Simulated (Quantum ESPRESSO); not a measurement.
Field gradients of BaSrO$_{2}$ from the PAW reconstruction of the field gradient on a scalar-relativistic PBE ground state (a modified build of Quantum ESPRESSO, JTH datasets), 22.5 Ha, k-mesh 7×7×7 through Γ:

```yaml
crystal:
  lattice:
    - [1.92969, 1.11410, 6.13185]
    - [-1.92969, 1.11410, 6.13185]
    - [0.00000, -2.22821, 6.13185]
  atoms:
    - { symbol: Ba, position: [0.00000, 0.00000, 0.00000] }
    - { symbol: Sr, position: [0.50000, 0.50000, 0.50000] }
    - { symbol: O, position: [0.75535, 0.75535, 0.75535] }
    - { symbol: O, position: [0.24465, 0.24465, 0.24465] }
```
The cell was made here from a computed Materials Project entry: strained by -2 % along the unique axis and by +1 % across it, atoms relaxed (PBE without dispersion, pw.x of Quantum ESPRESSO, symmetry kept). The parent is BaSrO2 in R-3m; whether this form has been observed was not checked. Stability against distortions was not tested.

Vzz is the sum of three terms, each taken along its main axis: the smooth valence density, the ions (nucleus and frozen core) with the augmentation charges of all other spheres, and the all-electron minus smooth density in the atom's own sphere. The split hangs on the datasets.  Cores are frozen. Against all-electron runs on small test molecules, this scheme's |Vzz| missed by −2 to +6 % on O. Ba, Sr had no test against all-electron runs. Spin–orbit coupling is left out, a limit on Ba.

```csv
site,smooth valence density,ions and other spheres,own sphere,Vzz (a.u.)
Ba (atom 1),-0.002,-0.003,(withheld),(withheld)
Sr (atom 2),0.007,0.000,(withheld),(withheld)
"O (atoms 3, 4)",0.003,-0.009,(withheld),(withheld)
```

Complete the blanks.


- Ba (atom 1), own sphere: -0.322
- Ba (atom 1), Vzz (a.u.): -0.326
- Sr (atom 2), own sphere: 0.380
- Sr (atom 2), Vzz (a.u.): 0.387
- O (atoms 3, 4), own sphere: -0.020
- O (atoms 3, 4), Vzz (a.u.): -0.026
